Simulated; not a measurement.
Si (diamond, Fd-3m), PBEsol (plane waves, PAW). The conduction-band minimum lies on the Γ–X line, 84 % of the way from Γ, with 6 equivalent valleys. Second derivatives d²E/dk² of the lowest band at one valley (eV·Å²), along Cartesian directions:

```
direction  d²E/dk²
---------  -------
[100]        8.038
[010]        40.38
[001]        40.38
[110]        24.21
[101]        24.21
[011]        40.18
```

Q: Find the principal effective masses, the density-of-states mass and the conductivity mass.

A: Off-diagonal terms follow from H_xy = H[110] − (H_xx + H_yy)/2, and m*/mₑ = 7.620 eV·Å² over each eigenvalue: 0.19, 0.19, 0.95. One valley's DOS mass (m₁m₂m₃)^(1/3) = 0.32, conductivity mass 3/(Σ 1/mᵢ) = 0.26 mₑ.

Q: What effective density of states Nc follows at 300 K for parabolic valleys?

A: Nc = 2.509e19 × 6 × (0.32)^(3/2) ≈ 2.7e19 cm⁻³.

Q: With the computed static dielectric constant 13.3 (mean of the diagonal), estimate a hydrogenic donor's binding energy and radius.

A: E = 13.606 eV × 0.26/13.3² ≈ 20 meV; a = 0.529 Å × ε/m* ≈ 27 Å. Semilocal masses tend to be too small where the gap is.

The PBEsol relaxation kept the symmetry of its start.

Potentials: the earlier of the program's two PAW sets. The files were generated under PBE; for other functionals the program regenerates the frozen cores, and for LDA and PBEsol the local potential too.
